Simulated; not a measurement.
Input:

Input:
```yaml
crystal:
  lattice:
    - [2.7053282189, 1.5619219754, 4.6164277803]
    - [-2.7053282189, 1.5619219754, 4.6164277803]
    - [0.0, -3.1238439509, 4.6164277803]
  atoms:
    - { symbol: Nb, position: [0.0, 0.0, 0.0] }
    - { symbol: Zn, position: [0.5, 0.0, 0.0] }
    - { symbol: Zn, position: [0.0, 0.5, 0.0] }
    - { symbol: Zn, position: [0.0, 0.0, 0.5] }
    - { symbol: Ga, position: [0.0, 0.5, 0.5] }
    - { symbol: Ga, position: [0.5, 0.0, 0.5] }
    - { symbol: Ga, position: [0.5, 0.5, 0.0] }
kpoints:
  mp_grid: { grid: [9, 9, 9] }
hamiltonian:
  xc: r2scan
  pseudopotentials: { kind: paw }
scf:
  occupations: { method: gaussian, width: 0.1 }
relax:
  f_tol: 0.01
  max_steps: 60
  cell: { stress_tol: 0.015 }
output: { eigenvalues: true }
```

Output (shortened):

```
Pseudopotential: Nb, paw, valence charge 13
Pseudopotential: Zn, paw, valence charge 12
Pseudopotential: Ga, paw, valence charge 13
Functional definition: r2SCAN
Crystal: 7 atoms, lattice volume = 117.041 Å³
Basis set: ecut = 500 eV, 2945 PW (Γ), exchange–correlation on 180×180×180 points (64 copies of the dense FFT grid, shifted against one another)
Bands: 53, of which v1, the nominal top of the filled ones, is band 44 counted from 1 (43 counted from 0)
Symmetry: 12 space group operations
Space group: R-3m (ITA 166), of the structure as read, at distance tolerance 4.9e-5 Å
k-points: 85 of 729
SCF iter   1: F=—  HF=-25912.921482 eV  |F-HF|=—  |Δ(HF+E_count)|=         —  Δρ=1.86e-2  dr2=4.67e-1  dr2_τ=2.14e-2  ethr=1.77e-3  ⟨swp⟩=6.8  Hψ=17296  notcnv=0  defer=2
preconditioner: auto → LDOS
SCF iter   2: F=—  HF=-25913.168730 eV  |F-HF|=—  |Δ(HF+E_count)|=   2.47e-1  Δρ=2.81e-2  dr2=9.50e-1  dr2_τ=5.54e-2  ethr=5.30e-4  ⟨swp⟩=3.0  Hψ=9867  notcnv=0  defer=235  recentre
SCF iter   3: F=—  HF=-25912.855988 eV  |F-HF|=—  |Δ(HF+E_count)|=   3.13e-1  Δρ=4.59e-3  dr2=1.38e-2  dr2_τ=2.11e-4  ethr=5.30e-4  ⟨swp⟩=2.8  Hψ=9298  notcnv=0  defer=225
SCF iter   4: F=—  HF=-25912.851962 eV  |F-HF|=—  |Δ(HF+E_count)|=   4.03e-3  Δρ=9.29e-4  dr2=6.87e-4  dr2_τ=6.80e-5  ethr=1.57e-5  ⟨swp⟩=2.0  Hψ=7151  notcnv=0  defer=225
SCF iter   5: F=—  HF=-25912.852087 eV  |F-HF|=—  |Δ(HF+E_count)|=   1.25e-4  Δρ=1.77e-4  dr2=2.60e-5  dr2_τ=6.46e-7  ethr=7.81e-7  ⟨swp⟩=2.0  Hψ=7790  notcnv=0  defer=225
SCF iter   6: F=—  HF=-25912.852154 eV  |F-HF|=—  |Δ(HF+E_count)|=   6.68e-5  Δρ=7.56e-5  dr2=4.95e-6  dr2_τ=2.41e-7  ethr=2.96e-8  ⟨swp⟩=2.0  Hψ=7853  notcnv=0  defer=225
SCF iter   7: F=—  HF=-25912.852170 eV  |F-HF|=—  |Δ(HF+E_count)|=   1.57e-5  Δρ=2.64e-5  dr2=1.08e-6  dr2_τ=5.29e-8  ethr=5.63e-9  ⟨swp⟩=2.0  Hψ=7777  notcnv=0  defer=225
SCF iter   8: F=-25912.852172 eV  HF=-25912.852172 eV  |F-HF|=6.51e-8  |Δ(HF+E_count)|=   1.86e-6  Δρ=6.60e-6  dr2=5.37e-8  dr2_τ=4.61e-9  ethr=1.14e-10  ⟨swp⟩=9.1  Hψ=23290  notcnv=0
SCF 1 converged in 8 iterations: F = -25912.852172 eV  dr2 = 5.37e-8
relax step   1: F+E_penalty+E_count = -25912.85217171 eV  Δ(F+E_penalty+E_count) = +0.000e0 eV  max|allowed force component| = 0.0 eV/Å  Δτ_max = 0.0000 Å  P = +0.002 GPa  Ω = 117.041 Å³  (8 SCF iters, dr2 threshold 1.00e-7 eV, accepted)
Crystal: 7 atoms, lattice volume = 116.998 Å³
iter 1 solved again at ethr=7.68e-8 eV; its pass at ethr=3.10e-3 eV (dr2=6.76e-5 eV) is discarded
SCF iter   1: F=—  HF=-25912.852249 eV  |F-HF|=—  |Δ(HF+E_count)|=         —  Δρ=2.16e-4  dr2=8.51e-5  dr2_τ=1.17e-4  ethr=7.68e-8  ⟨swp⟩=3.0  Hψ=19618  notcnv=0
preconditioner: auto → LDOS
SCF iter   2: F=—  HF=-25912.852427 eV  |F-HF|=—  |Δ(HF+E_count)|=   1.79e-4  Δρ=1.34e-4  dr2=2.07e-5  dr2_τ=7.39e-7  ethr=7.68e-8  ⟨swp⟩=2.0  Hψ=8271  notcnv=0
SCF iter   3: F=—  HF=-25912.852423 eV  |F-HF|=—  |Δ(HF+E_count)|=   4.15e-6  Δρ=6.46e-5  dr2=3.19e-6  dr2_τ=5.61e-8  ethr=2.36e-8  ⟨swp⟩=2.0  Hψ=8262  notcnv=0
SCF iter   4: F=—  HF=-25912.852422 eV  |F-HF|=—  |Δ(HF+E_count)|=   9.79e-7  Δρ=2.16e-5  dr2=4.72e-7  dr2_τ=6.47e-9  ethr=3.62e-9  ⟨swp⟩=2.0  Hψ=6551  notcnv=0
SCF iter   5: F=-25912.852422 eV  HF=-25912.852422 eV  |F-HF|=2.37e-8  |Δ(HF+E_count)|=   2.45e-7  Δρ=7.24e-6  dr2=8.03e-8  dr2_τ=3.85e-9  ethr=1.96e-10  ⟨swp⟩=6.3  Hψ=19885  notcnv=0
SCF 2 converged in 5 iterations: F = -25912.852422 eV  dr2 = 8.03e-8
relax step   2: F+E_penalty+E_count = -25912.85242244 eV  Δ(F+E_penalty+E_count) = -2.507e-4 eV  max|allowed force component| = 0.0 eV/Å  Δτ_max = 0.0000 Å  P = +0.009 GPa  Ω = 116.998 Å³  energy of the carried Pulay correction = +1.319e-5 eV  (5 SCF iters, …
Crystal: 7 atoms, lattice volume = 117.011 Å³
iter 1 solved again at ethr=4.92e-10 eV; its pass at ethr=3.10e-3 eV (dr2=4.33e-7 eV) is discarded
SCF iter   1: F=—  HF=-25912.852417 eV  |F-HF|=—  |Δ(HF+E_count)|=         —  Δρ=1.59e-5  dr2=4.83e-7  dr2_τ=7.29e-7  ethr=4.92e-10  ⟨swp⟩=3.0  Hψ=19152  notcnv=0
preconditioner: auto → LDOS
SCF iter   2: F=—  HF=-25912.852419 eV  |F-HF|=—  |Δ(HF+E_count)|=   1.75e-6  Δρ=1.86e-5  dr2=4.67e-7  dr2_τ=2.77e-8  ethr=4.92e-10  ⟨swp⟩=2.1  Hψ=8273  notcnv=0
SCF iter   3: F=—  HF=-25912.852419 eV  |F-HF|=—  |Δ(HF+E_count)|=   1.21e-7  Δρ=5.99e-6  dr2=3.06e-8  dr2_τ=7.42e-10  ethr=4.92e-10  ⟨swp⟩=2.0  Hψ=6565  notcnv=0
SCF iter   4: F=—  HF=-25912.852419 eV  |F-HF|=—  |Δ(HF+E_count)|=   6.53e-9  Δρ=1.76e-6  dr2=2.93e-9  dr2_τ=1.13e-10  ethr=3.48e-11  ⟨swp⟩=2.0  Hψ=6565  notcnv=0
SCF iter   5: F=—  HF=-25912.852419 eV  |F-HF|=—  |Δ(HF+E_count)|=   1.96e-9  Δρ=1.12e-6  dr2=1.71e-9  dr2_τ=1.57e-10  ethr=1.61e-12  ⟨swp⟩=5.0  Hψ=18382  notcnv=0
SCF iter   6: F=-25912.852419 eV  HF=-25912.852419 eV  |F-HF|=2.55e-11  |Δ(HF+E_count)|=  5.75e-10  Δρ=2.45e-7  dr2=9.10e-11  dr2_τ=1.23e-12  ethr=1.61e-12  ⟨swp⟩=4.6  Hψ=16482  notcnv=0
SCF 3 converged in 6 iterations: F = -25912.852419 eV  dr2 = 9.10e-11
relax step   3: F+E_penalty+E_count = -25912.85241858 eV  Δ(F+E_penalty+E_count) = +3.861e-6 eV  max|allowed force component| = 0.0 eV/Å  Δτ_max = 0.0000 Å  P = -0.002 GPa  Ω = 117.011 Å³  energy of the carried Pulay correction = +8.141e-6 eV  (6 SCF iters, …
Crystal: 7 atoms, lattice volume = 117.011 Å³
iter 1 solved again at ethr=1.69e-7 eV; its pass at ethr=3.10e-3 eV (dr2=1.49e-4 eV) is discarded
SCF iter   1: F=—  HF=-25912.852363 eV  |F-HF|=—  |Δ(HF+E_count)|=         —  Δρ=1.08e-5  dr2=3.61e-9  dr2_τ=9.74e-9  ethr=1.69e-7  ⟨swp⟩=3.4  Hψ=29703  notcnv=0
preconditioner: auto → LDOS
SCF iter   2: F=—  HF=-25912.852409 eV  |F-HF|=—  |Δ(HF+E_count)|=   4.64e-5  Δρ=9.97e-7  dr2=7.39e-10  dr2_τ=5.17e-11  ethr=4.10e-12  ⟨swp⟩=3.8  Hψ=13055  notcnv=0
SCF iter   3: F=—  HF=-25912.852409 eV  |F-HF|=—  |Δ(HF+E_count)|=  2.04e-10  Δρ=1.07e-6  dr2=9.27e-10  dr2_τ=2.01e-11  ethr=1.00e-12  ⟨swp⟩=2.0  Hψ=7927  notcnv=0
SCF iter   4: F=—  HF=-25912.852409 eV  |F-HF|=—  |Δ(HF+E_count)|=  2.26e-10  Δρ=2.94e-7  dr2=7.92e-11  dr2_τ=4.80e-13  ethr=1.00e-12  ⟨swp⟩=2.0  Hψ=6101  notcnv=0
SCF iter   5: F=—  HF=-25912.852409 eV  |F-HF|=—  |Δ(HF+E_count)|=  2.55e-11  Δρ=9.68e-8  dr2=6.96e-12  dr2_τ=1.52e-13  ethr=1.00e-12  ⟨swp⟩=1.0  Hψ=4505  notcnv=0
SCF iter   6: F=-25912.852409 eV  HF=-25912.852409 eV  |F-HF|=0.00e0  |Δ(HF+E_count)|=  3.64e-12  Δρ=1.25e-8  dr2=1.44e-13  dr2_τ=8.00e-15  ethr=1.00e-12  ⟨swp⟩=6.6  Hψ=22366  notcnv=0
SCF 4 converged in 6 iterations: F = -25912.852409 eV  dr2 = 1.44e-13
relax step   4: F+E_penalty+E_count = -25912.85240907 eV  Δ(F+E_penalty+E_count) = +9.508e-6 eV  max|allowed force component| = 0.0 eV/Å  Δτ_max = 0.0000 Å  P = -0.002 GPa  Ω = 117.011 Å³  stress off target by 2.40e-3 GPa  SCF on the basis re-selected at this …
basis re-selected at this cell: Δ(F+E_penalty+E_count) = +9.508e-6 eV, ΔP =  0.000 GPa vs the last step
the relaxation is at rest under the 12 symmetry operations that the run kept from its start: a minimum is not shown …
SCF converged after 6 iterations
Stability not checked: this state was not tested for a lower state beside it, because too few of the mixer's solves of this state at the end of the SCF gave a …
Free energy (F): -25912.852409 eV
Harris-Foulkes:  -25912.852409 eV  (|F-HF|=0.00e0)
Internal energy: -25912.845027 eV  (E = F + TS)
E sigma→0 (E₀):  -25912.848718 eV
Entropy (-TS):   -0.007382 eV (-1.055 meV/atom)
Fermi energy:    11.840311 eV
--- Per-component energies (eV) ---
  E_band       = -58.165243
  E_kinetic    = 1132.546970
  E_local      = -11069.689919  (includes V_loc(G=0)·N_el)
  E_nonlocal   = 3235.274019
  E_hartree    = 4887.017871
  E_xc         = -732.799186
  E_vxc        = -583.273157  (∫ρ·V_xc dr)
  E_paw        = -14632.944658  (= ΣΔE_a)
  E_vpaw       = -2581.451827  (= ΣTr[D̂ρ^β])
  E_aug_tail   = -0.000327  (compensation charges beyond the density's cutoff)
  E_vtau       = 34.393283  (kinetic-family band-sum trace: ∫τ·v_τ [+ j·A + Jᵃ·Aᵃ] dr)
  E_ewald      = -8729.550302
  E_core_change = -2.699496  (= ΣΔE_core)
  E_smearing   = -0.007382  (= −TS)
  E_closure    = 0.000000  (closes the sum)
  Σ components = -25912.852409   (vs F -25912.852409, Δ=0.00e0)
  [band-id]    e_kinetic+e_local+e_nonlocal+2·e_hartree+e_vxc+e_vpaw+e_augmentation_tail+e_vtau = -58.165215   (vs E_band -58.165243, Δ=2.85e-5)
--- Forces (eV/Å), atoms counted from 1 ---
  atom   1  Nb     0.00000000     0.00000000     0.00000000
  atom   2  Zn     0.00000000     0.00000000     0.00000000
  atom   3  Zn     0.00000000     0.00000000     0.00000000
  atom   4  Zn     0.00000000     0.00000000     0.00000000
  atom   5  Ga     0.00000000     0.00000000     0.00000000
  atom   6  Ga     0.00000000     0.00000000     0.00000000
  atom   7  Ga     0.00000000     0.00000000     0.00000000
  max |Σ_I F_I| component: 0.0 eV/Å
--- Stress (GPa, compression-positive) ---
       -0.002100       0.000000       0.000000
        0.000000      -0.002100       0.000000
        0.000000       0.000000      -0.002405
  P = ⅓ Tr σ = -0.0022 GPa (-0.022 kbar)
--- Band table (eV; the first three rows and the last of 85) ---
  k-point 0: bands = ["-44.9684", "-20.4260", "-20.4260", "-20.3319", "-4.1876", "-4.0725", "-4.0725", "-4.0137", "-3.9311", "-3.8979", "-3.8979", "-3.7469", "-3.7469", "-3.7192", "-3.7187", "-3.7187", "-3.6883", "-3.6883", "-3.4822", "0.3600", "3.1753", …
  k-point 1: bands = ["-44.9684", "-20.4272", "-20.4264", "-20.3322", "-4.1748", "-4.0673", "-4.0568", "-4.0072", "-3.9233", "-3.8960", "-3.8922", "-3.7513", "-3.7455", "-3.7263", "-3.7238", "-3.7185", "-3.7003", "-3.6886", "-3.4966", "0.4610", "3.2065", …
  k-point 2: bands = ["-44.9683", "-20.4301", "-20.4273", "-20.3328", "-4.1415", "-4.0501", "-4.0119", "-3.9893", "-3.9022", "-3.8902", "-3.8760", "-3.7646", "-3.7482", "-3.7448", "-3.7368", "-3.7347", "-3.7176", "-3.6903", "-3.5353", "0.7602", "3.2894", …
  k-point 84: bands = ["-44.9683", "-20.4284", "-20.4278", "-20.3377", "-4.1727", "-4.0651", "-4.0546", "-3.9992", "-3.9197", "-3.8851", "-3.8814", "-3.7510", "-3.7452", "-3.7252", "-3.7215", "-3.7166", "-3.6990", "-3.6874", "-3.4966", "1.4629", "3.0427", …
--- Relaxed structure (3 steps of the walk, 3 accepted, 1 SCFs on fresh bases) ---
  F+E_penalty+E_count = -25912.85240907 eV   max|allowed force component| = 0.0 eV/Å   (the final SCF, on the basis selected at the relaxed cell)
  cell:  # Å, volume = 117.0114 Å³
    - [2.707333399491878, 1.5630796669660625, 4.6084428416133525]
    - [-2.707333399491878, 1.5630796669660625, 4.6084428416133525]
    - [0.0, -3.126159333982039, 4.608442841596423]
  atoms:
    - { symbol: Nb, position: [0.0, 0.0, 0.0] }
    - { symbol: Zn, position: [0.5, 0.0, 0.0] }
    - { symbol: Zn, position: [0.0, 0.5, 0.0] }
    - { symbol: Zn, position: [0.0, 0.0, 0.5] }
    - { symbol: Ga, position: [0.0, 0.5, 0.4999999999999999] }
    - { symbol: Ga, position: [0.5, 0.0, 0.4999999999999999] }
    - { symbol: Ga, position: [0.5, 0.5, 0.0] }
```

Cost: very roughly 4 core-minutes on shared cores.

The first step of the workflow began from a Materials Project structure, measured or hypothetical; the Crystallography Open Database copy checked does not list it. Whether it is the stable phase at ambient conditions was not checked. The cell was relaxed with r²SCAN under the symmetry of its start; its stability against distortions is not shown here. No spin polarisation was allowed. Scalar-relativistic: spin–orbit coupling is off unless named, which matters more the heavier the elements.

Potentials: the later of the program's two PAW sets.

The program is a plane-wave DFT code.
